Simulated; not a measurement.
SnO2:
```cif
data_O4Sn2
_chemical_formula_sum 'Sn2 O4'
_space_group_name_H-M_alt 'P42/mnm'
_space_group_IT_number 136
_space_group_name_Hall '-P 4n 2n'
_cell_length_a 4.76924
_cell_length_b 4.76924
_cell_length_c 3.21195
_cell_angle_alpha 90.000
_cell_angle_beta 90.000
_cell_angle_gamma 90.000
loop_
_atom_site_label
_atom_site_type_symbol
_atom_site_symmetry_multiplicity
_atom_site_Wyckoff_symbol
_atom_site_fract_x
_atom_site_fract_y
_atom_site_fract_z
_atom_site_occupancy
Sn1 Sn 2 a 0.00000 0.00000 0.00000 1
O1 O 4 f 0.30628 0.30628 0.00000 1
```

Relaxed at zero pressure with PBEsol (plane waves, PAW).

Problem. The volume is raised by 6 % and shape and atoms relax at that volume. What pressure results, and how do the axes share the change?

Solution. -9.2 GPa; a 2.5 %, b 2.5 %, c 0.9 %; the energy rises by 22 meV/atom.

Problem. The gap sampled on the k-mesh is 0.92 eV before. And after?

Solution. 0.39 eV.

Problem. Give the new structure.

Solution. 
Space group P4₂/mnm (No. 136); a = 4.889 Å, b = 4.889 Å, c = 3.240 Å, α = 90.00°, β = 90.00°, γ = 90.00°

| atom | site | symmetry | x | y | z |
|---|---|---|---|---|---|
| Sn | 2a | m.mm | 0.0000 | 0.0000 | 0.0000 |
| O | 4f | m.2m | 0.3078 | 0.3078 | 0.0000 |

The phase is kept; no other phase was compared at this pressure.

Space group P4_2/mnm (rutile). The cell was relaxed with PBEsol under the symmetry of its start. Spin–orbit coupling is left out wherever it is not named.

Potentials: the later of the program's two PAW sets.
